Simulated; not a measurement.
Input file for the program:

Input:
```yaml
crystal:
  lattice:
    - [-1.58, 1.58, 1.58]
    - [1.58, -1.58, 1.58]
    - [1.58, 1.58, -1.58]
  atoms:
    - { symbol: W, position: [0.0, 0.0, 0.0] }
kpoints:
  mp_grid: { grid: [15, 15, 15] }
hamiltonian:
  xc: r2scan
  pseudopotentials: { kind: paw }
scf:
  occupations: { method: gaussian, width: 0.1 }
relax:
  f_tol: 0.02
  max_steps: 150
  cell: {}
output: { eigenvalues: true }
```

Output (shortened):

```
Pseudopotential: W, paw, valence charge 14
Functional definition: r2SCAN
Crystal: 1 atoms, lattice volume = 15.777 Å³
Basis set: ecut = 500 eV, 381 PW (Γ), exchange–correlation on 80×80×80 points (64 copies of the dense FFT grid, shifted against one another)
Bands: 11, of which v1, the nominal top of the filled ones, is band 7 counted from 1 (6 counted from 0)
Symmetry: 48 space group operations
Space group: Im-3m (ITA 229), of the structure as read, at distance tolerance 2.5e-5 Å
k-points: 120 of 3375
SCF iter   1: F=—  HF=-10397.280095 eV  |F-HF|=—  |Δ(HF+E_count)|=         —  Δρ=6.24e-3  dr2=1.85e-3  dr2_τ=5.33e-2  ethr=1.77e-3  ⟨swp⟩=5.0  Hψ=7805  notcnv=0
preconditioner: auto → none
SCF iter   2: F=—  HF=-10397.297710 eV  |F-HF|=—  |Δ(HF+E_count)|=   1.76e-2  Δρ=3.67e-3  dr2=4.85e-4  dr2_τ=1.24e-4  ethr=1.32e-5  ⟨swp⟩=2.0  Hψ=2994  notcnv=0
SCF iter   3: F=—  HF=-10397.298308 eV  |F-HF|=—  |Δ(HF+E_count)|=   5.99e-4  Δρ=5.45e-4  dr2=1.29e-5  dr2_τ=1.10e-5  ethr=3.46e-6  ⟨swp⟩=2.6  Hψ=2002  notcnv=0
SCF iter   4: F=—  HF=-10397.298317 eV  |F-HF|=—  |Δ(HF+E_count)|=   8.52e-6  Δρ=6.90e-5  dr2=1.94e-7  dr2_τ=1.89e-7  ethr=9.18e-8  ⟨swp⟩=2.6  Hψ=2117  notcnv=0
iter 5 did not close the SCF: its close was put off for the readings that it lacked (scf_convergence_deferred on its scf_iter line)
SCF iter   5: F=-10397.298317 eV  HF=-10397.298317 eV  |F-HF|=4.24e-9  |Δ(HF+E_count)|=   6.07e-8  Δρ=8.61e-6  dr2=2.16e-9  dr2_τ=1.93e-9  ethr=1.38e-9  ⟨swp⟩=2.6  Hψ=2099  notcnv=0
SCF iter   6: F=-10397.298317 eV  HF=-10397.298317 eV  |F-HF|=1.20e-10  |Δ(HF+E_count)|=   4.83e-9  Δρ=1.13e-6  dr2=5.28e-11  dr2_τ=3.13e-11  ethr=1.54e-11  ⟨swp⟩=2.3  Hψ=4384  notcnv=0
SCF 1 converged in 6 iterations: F = -10397.298317 eV  dr2 = 5.28e-11
relax step   1: F+E_penalty+E_count = -10397.29831702 eV  Δ(F+E_penalty+E_count) = +0.000e0 eV  max|allowed force component| = 0.000e0 eV/Å  Δτ_max = 0.0000 Å  P = +2.719 GPa  Ω = 15.777 Å³  (6 SCF iters, dr2 threshold 1.00e-7 eV, accepted)
Crystal: 1 atoms, lattice volume = 16.279 Å³
iter 1 solved again at ethr=4.51e-7 eV; its pass at ethr=3.10e-3 eV (dr2=6.32e-5 eV) is discarded
SCF iter   1: F=—  HF=-10397.270042 eV  |F-HF|=—  |Δ(HF+E_count)|=         —  Δρ=9.18e-4  dr2=3.30e-5  dr2_τ=1.98e-2  ethr=4.51e-7  ⟨swp⟩=2.5  Hψ=9991  notcnv=0
preconditioner: auto → none
SCF iter   2: F=—  HF=-10397.290640 eV  |F-HF|=—  |Δ(HF+E_count)|=   2.06e-2  Δρ=8.51e-4  dr2=3.58e-5  dr2_τ=1.11e-5  ethr=2.35e-7  ⟨swp⟩=3.2  Hψ=2869  notcnv=0
SCF iter   3: F=—  HF=-10397.290707 eV  |F-HF|=—  |Δ(HF+E_count)|=   6.70e-5  Δρ=3.11e-4  dr2=4.92e-6  dr2_τ=1.28e-6  ethr=2.35e-7  ⟨swp⟩=2.7  Hψ=2185  notcnv=0
SCF iter   4: F=—  HF=-10397.290716 eV  |F-HF|=—  |Δ(HF+E_count)|=   8.90e-6  Δρ=7.91e-5  dr2=3.88e-7  dr2_τ=2.39e-7  ethr=3.52e-8  ⟨swp⟩=2.3  Hψ=2132  notcnv=0
SCF iter   5: F=-10397.290716 eV  HF=-10397.290716 eV  |F-HF|=4.08e-8  |Δ(HF+E_count)|=   3.16e-7  Δρ=2.27e-5  dr2=3.43e-8  dr2_τ=6.80e-9  ethr=7.14e-10  ⟨swp⟩=6.6  Hψ=6689  notcnv=0
SCF 2 converged in 5 iterations: F = -10397.290716 eV  dr2 = 3.43e-8
relax step   2: F+E_penalty+E_count = -10397.29071593 eV  Δ(F+E_penalty+E_count) = +7.601e-3 eV  max|allowed force component| = 0.000e0 eV/Å  Δτ_max = 0.0000 Å  P = -7.129 GPa  Ω = 16.279 Å³  energy of the carried Pulay correction = -2.622e-4 eV  (5 SCF …
Crystal: 1 atoms, lattice volume = 15.913 Å³
iter 1 solved again at ethr=1.62e-7 eV; its pass at ethr=3.10e-3 eV (dr2=2.27e-5 eV) is discarded
SCF iter   1: F=—  HF=-10397.289366 eV  |F-HF|=—  |Δ(HF+E_count)|=         —  Δρ=6.99e-4  dr2=2.13e-5  dr2_τ=1.02e-2  ethr=1.62e-7  ⟨swp⟩=2.5  Hψ=10134  notcnv=0
preconditioner: auto → none
SCF iter   2: F=—  HF=-10397.299302 eV  |F-HF|=—  |Δ(HF+E_count)|=   9.94e-3  Δρ=5.91e-4  dr2=1.66e-5  dr2_τ=5.79e-6  ethr=1.52e-7  ⟨swp⟩=3.2  Hψ=2609  notcnv=0
SCF iter   3: F=—  HF=-10397.299335 eV  |F-HF|=—  |Δ(HF+E_count)|=   3.33e-5  Δρ=2.75e-4  dr2=3.54e-6  dr2_τ=1.05e-6  ethr=1.19e-7  ⟨swp⟩=2.9  Hψ=2238  notcnv=0
SCF iter   4: F=—  HF=-10397.299340 eV  |F-HF|=—  |Δ(HF+E_count)|=   4.71e-6  Δρ=2.36e-5  dr2=3.28e-8  dr2_τ=1.56e-8  ethr=2.53e-8  ⟨swp⟩=2.0  Hψ=2129  notcnv=0
SCF iter   5: F=—  HF=-10397.299341 eV  |F-HF|=—  |Δ(HF+E_count)|=   1.15e-6  Δρ=8.30e-6  dr2=5.04e-9  dr2_τ=7.71e-10  ethr=2.34e-10  ⟨swp⟩=2.6  Hψ=2024  notcnv=0
SCF iter   6: F=—  HF=-10397.299341 eV  |F-HF|=—  |Δ(HF+E_count)|=   5.33e-9  Δρ=3.30e-6  dr2=7.26e-10  dr2_τ=1.99e-10  ethr=3.60e-11  ⟨swp⟩=2.2  Hψ=2061  notcnv=0
SCF iter   7: F=—  HF=-10397.299341 eV  |F-HF|=—  |Δ(HF+E_count)|=  9.15e-10  Δρ=1.01e-6  dr2=7.60e-11  dr2_τ=1.95e-11  ethr=5.18e-12  ⟨swp⟩=2.9  Hψ=2195  notcnv=0
SCF iter   8: F=-10397.299341 eV  HF=-10397.299341 eV  |F-HF|=3.64e-12  |Δ(HF+E_count)|=  7.46e-11  Δρ=2.70e-7  dr2=4.92e-12  dr2_τ=1.30e-12  ethr=1.00e-12  ⟨swp⟩=6.0  Hψ=5057  notcnv=0
SCF 3 converged in 8 iterations: F = -10397.299341 eV  dr2 = 4.92e-12
relax step   3: F+E_penalty+E_count = -10397.29934135 eV  Δ(F+E_penalty+E_count) = -1.024e-3 eV  max|allowed force component| = 0.000e0 eV/Å  Δτ_max = 0.0000 Å  P = -0.104 GPa  Ω = 15.913 Å³  energy of the carried Pulay correction = -7.158e-5 eV  (8 SCF iters, accepted)
Crystal: 1 atoms, lattice volume = 15.907 Å³
iter 1 solved again at ethr=9.18e-11 eV; its pass at ethr=3.10e-3 eV (dr2=1.28e-8 eV) is discarded
SCF iter   1: F=—  HF=-10397.299344 eV  |F-HF|=—  |Δ(HF+E_count)|=         —  Δρ=9.92e-6  dr2=3.90e-9  dr2_τ=2.14e-6  ethr=9.18e-11  ⟨swp⟩=2.8  Hψ=9424  notcnv=0
preconditioner: auto → none
SCF iter   2: F=-10397.299346 eV  HF=-10397.299346 eV  |F-HF|=7.93e-9  |Δ(HF+E_count)|=   2.15e-6  Δρ=8.92e-6  dr2=3.78e-9  dr2_τ=1.19e-9  ethr=2.79e-11  ⟨swp⟩=2.6  Hψ=5258  notcnv=0
SCF 4 converged in 2 iterations: F = -10397.299346 eV  dr2 = 3.78e-9
relax step   4: F+E_penalty+E_count = -10397.29934576 eV  Δ(F+E_penalty+E_count) = -4.405e-6 eV  max|allowed force component| = 0.000e0 eV/Å  Δτ_max = 0.0000 Å  P = +0.002 GPa  Ω = 15.907 Å³  energy of the carried Pulay correction = -6.885e-5 eV  (2 SCF …
Crystal: 1 atoms, lattice volume = 15.907 Å³
Basis set: ecut = 500 eV, 381 PW (Γ), exchange–correlation on 96×96×96 points (64 copies of the dense FFT grid, shifted against one another)
iter 1 solved again at ethr=1.42e-8 eV; its pass at ethr=3.10e-3 eV (dr2=1.98e-6 eV) is discarded
SCF iter   1: F=—  HF=-10397.299411 eV  |F-HF|=—  |Δ(HF+E_count)|=         —  Δρ=2.91e-5  dr2=1.72e-8  dr2_τ=1.20e-7  ethr=1.42e-8  ⟨swp⟩=3.3  Hψ=11308  notcnv=0
preconditioner: auto → none
SCF iter   2: F=—  HF=-10397.299411 eV  |F-HF|=—  |Δ(HF+E_count)|=   1.79e-8  Δρ=1.47e-5  dr2=4.40e-9  dr2_τ=4.69e-9  ethr=1.23e-10  ⟨swp⟩=2.0  Hψ=1670  notcnv=0
SCF iter   3: F=—  HF=-10397.299411 eV  |F-HF|=—  |Δ(HF+E_count)|=   3.99e-9  Δρ=7.24e-7  dr2=6.79e-11  dr2_τ=1.06e-11  ethr=3.14e-11  ⟨swp⟩=2.0  Hψ=1669  notcnv=0
SCF iter   4: F=-10397.299411 eV  HF=-10397.299411 eV  |F-HF|=1.27e-11  |Δ(HF+E_count)|=  9.09e-12  Δρ=3.50e-7  dr2=9.55e-12  dr2_τ=1.59e-12  ethr=1.00e-12  ⟨swp⟩=6.7  Hψ=6193  notcnv=0
SCF 5 converged in 4 iterations: F = -10397.299411 eV  dr2 = 9.55e-12
relax step   5: F+E_penalty+E_count = -10397.29941086 eV  Δ(F+E_penalty+E_count) = -6.510e-5 eV  max|allowed force component| = 0.000e0 eV/Å  Δτ_max = 0.0000 Å  P = +0.004 GPa  Ω = 15.907 Å³  stress off target by 4.46e-3 GPa  SCF on the basis re-selected at …
basis re-selected at this cell: Δ(F+E_penalty+E_count) = -6.510e-5 eV, ΔP = +0.002 GPa vs the last step
SCF converged after 4 iterations
Stability not checked: this state was not tested for a lower state beside it, because too few of the mixer's solves of this state at the end of the SCF gave a …
Free energy (F): -10397.299411 eV
Harris-Foulkes:  -10397.299411 eV  (|F-HF|=1.27e-11)
Internal energy: -10397.298639 eV  (E = F + TS)
E sigma→0 (E₀):  -10397.299025 eV
Entropy (-TS):   -0.000772 eV (-0.772 meV/atom)
Fermi energy:    22.336084 eV
--- Per-component energies (eV) ---
  E_band       = -97.222263
  E_kinetic    = 450.728475
  E_local      = -601.630517  (includes V_loc(G=0)·N_el)
  E_nonlocal   = 0.946124
  E_hartree    = 216.237590
  E_xc         = -249.144643
  E_vxc        = -260.014899  (∫ρ·V_xc dr)
  E_paw        = -8593.116962  (= ΣΔE_a)
  E_vpaw       = -133.131375  (= ΣTr[D̂ρ^β])
  E_aug_tail   = -0.000056  (compensation charges beyond the density's cutoff)
  E_vtau       = 13.404749  (kinetic-family band-sum trace: ∫τ·v_τ [+ j·A + Jᵃ·Aᵃ] dr)
  E_ewald      = -1620.730701
  E_core_change = -0.587949  (= ΣΔE_core)
  E_smearing   = -0.000772  (= −TS)
  E_closure    = 0.000000  (closes the sum)
  Σ components = -10397.299411   (vs F -10397.299411, Δ=0.00e0)
  [band-id]    e_kinetic+e_local+e_nonlocal+2·e_hartree+e_vxc+e_vpaw+e_augmentation_tail+e_vtau = -97.222319   (vs E_band -97.222263, Δ=-5.58e-5)
--- Forces (eV/Å), atoms counted from 1 ---
  atom   1  W      0.00000000     0.00000000     0.00000000
  max |Σ_I F_I| component: 0.0 eV/Å
--- Stress (GPa, compression-positive) ---
        0.004457       0.000000       0.000000
        0.000000       0.004457       0.000000
        0.000000       0.000000       0.004457
  P = ⅓ Tr σ = 0.0045 GPa (0.045 kbar)
--- Band table (eV; the first three rows and the last of 120) ---
  k-point 0: bands = ["-53.6648", "-16.5750", "-16.5750", "-16.5750", "12.2814", "21.0897", "21.0897", "21.0897", "24.9146", "24.9146", "37.5275"]
  k-point 1: bands = ["-53.6585", "-16.6387", "-16.5947", "-16.5753", "12.5054", "20.9533", "21.0570", "21.3052", "24.6961", "24.9148", "37.7145"]
  k-point 2: bands = ["-53.6407", "-16.8157", "-16.6501", "-16.5762", "13.1411", "20.5889", "20.9090", "21.9412", "24.2916", "24.9312", "38.1308"]
  k-point 119: bands = ["-53.4124", "-17.5238", "-17.5127", "-17.5127", "16.4474", "16.4770", "27.1446", "27.1446", "27.5623", "30.5419", "31.5615"]
--- Relaxed structure (4 steps of the walk, 3 accepted, 1 SCFs on fresh bases) ---
  F+E_penalty+E_count = -10397.29941086 eV   max|allowed force component| = 0.000e0 eV/Å   (the final SCF, on the basis selected at the relaxed cell)
  cell:  # Å, volume = 15.9075 Å³
    - [-1.5843347086753303, 1.5843347086753303, 1.5843347086753303]
    - [1.5843347086753303, -1.5843347086753303, 1.5843347086753303]
    - [1.5843347086753303, 1.5843347086753303, -1.5843347086753303]
  atoms:
    - { symbol: W, position: [0.0, 0.0, 0.0] }
```

Cost: around 14 core-seconds (rough) on shared cores.

The r²SCAN relaxation kept the symmetry of its start. No spin polarisation was allowed. Scalar-relativistic: spin–orbit coupling is off unless named, which matters more the heavier the elements.

Potentials: the later of the program's two PAW sets.

The program is a plane-wave DFT code.
